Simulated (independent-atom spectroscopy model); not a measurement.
# X-ray reflectivity of Ru / La / NbN / GaAs

Simulated: specular X-ray reflectivity by Parratt recursion with Névot-Croce roughness and Henke factors; no beam divergence or background; θ is the grazing angle of incidence, not 2θ. Photon energy 8047.8 eV; layers from the top.

```csv
layer,density (g/cm³),thickness (nm),roughness of its top (nm)
Ru,11.01,3.32,0.34
La,5.5,11.1,0.66
NbN,7.31,10.5,0.92
GaAs,5.32,substrate,0.21
```

```
θ (°)  log₁₀ R
 0.09    -0.02
 0.13    -0.03
 0.17    -0.04
 0.21    -0.05
 0.25    -0.08
 0.29    -0.12
 0.33    -0.29
 0.37    -0.65
 0.41    -0.43
 0.45    -0.61
 0.49    -0.99
 0.53    -1.04
 0.57    -1.10
 0.61    -1.27
 0.65    -1.32
 0.69    -1.31
 0.73    -1.45
 0.77    -1.74
 0.81    -1.95
 0.85    -1.92
 0.89    -1.98
 0.93    -2.18
 0.97    -2.35
 1.01    -2.36
 1.05    -2.44
 1.09    -2.75
 1.13    -3.16
 1.17    -3.06
 1.21    -2.97
 1.25    -3.17
 1.29    -3.59
 1.33    -3.54
 1.37    -3.41
 1.41    -3.60
 1.45    -3.98
 1.49    -3.71
 1.53    -3.47
 1.57    -3.55
 1.61    -3.87
 1.65    -3.88
 1.69    -3.64
 1.73    -3.63
 1.77    -3.85
 1.81    -4.01
 1.85    -3.82
 1.89    -3.73
 1.93    -3.90
 1.97    -4.20
 2.01    -4.15
 2.05    -3.98
 2.09    -4.03
 2.13    -4.33
 2.17    -4.51
 2.21    -4.29
 2.25    -4.24
 2.29    -4.48
 2.33    -4.85
 2.37    -4.67
 2.41    -4.49
 2.45    -4.61
```

The reflectivity stays below one half from 0.37° on. Away from its ends the grid shows 10 minima deeper than 0.02 in log₁₀ R, and log₁₀ R is -4.6 at 2.45°.
